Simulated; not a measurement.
## Zn5S3O2: balancing the decomposition

Computed with DFT PBE, scalar-relativistic, plane waves, PAW. Settings: cutoff 420 eV, Γ-centred meshes spaced at most about 0.3 Å⁻¹, and about 0.25 Å⁻¹ or finer for metals (2π included), Gaussian smearing. No spin polarisation.

The zero of energy is the elements' standard structures at the same level (O₂ as a molecule); no fitted shifts are applied.

Temperature and zero-point effects are left out. The reference form of S is held partly by dispersion forces, which this level lacks.

A trial structure of Zn5S3O2 (reached from: S and O ordered on rock salt sites; relaxed: space group R-3m (No. 166), a = 3.416 Å, c = 41.122 Å) has a formation energy of -0.689 eV/atom. At its composition the lowest mixture among the elements and 13 reference phases computed alike (others may be missing) consists of these:

```csv
phase,source,ΔE_f (eV/atom)
ZnO (P6_3mc),COD,-1.424
ZnS (F-43m),COD,-0.822
```

Q: Write the balanced decomposition and find its energy per atom, per formula unit and per mole of formula units.

A: Balancing Zn, S and O gives Zn5S3O2 → 2 ZnO + 3 ZnS. The left side holds 10 atoms, and the products take 4/10 (ZnO) and 6/10 (ZnS) of them. The mixture therefore lies at 4/10 × (-1.424) + 6/10 × (-0.822) = -1.063 eV/atom. The reaction energy is -1.063 − (-0.689) = -0.374 eV/atom. Times 10 atoms that is -3.740 eV per Zn5S3O2, and times 96.485 it is -361 kJ per mole of Zn5S3O2. Decomposition is downhill, so the trial structure is unstable against this mixture.
